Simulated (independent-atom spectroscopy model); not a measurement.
k-ratios are calculated against notional pure-element standards by Monte Carlo with 8000 tracks; absorption is included, secondary fluorescence is not, and H to Be give no line.

Task: At 15 keV and take-off angle 40° a compound of density 7.427 g/cm³ gives the k-ratios Sr Lα 0.210, Bi Mα 0.694. It holds only these elements. What is its simplest formula?

Result: The composition follows by iterating the matrix correction: Sr₂Bi₃, with mass fractions Sr 21.8 %, Bi 78.2 %. The matrix corrections, mass fraction over k-ratio, are Sr 1.04, Bi 1.13; the escaping fractions of the generated X-rays are Sr 0.68, Bi 0.72.

Run: 0.70 s of CPU time on 1 thread of Intel(R) Xeon(R) Processor @ 2.60GHz (shared host), peak memory 0.87 GiB. The time includes the standards where they had not yet been cached.
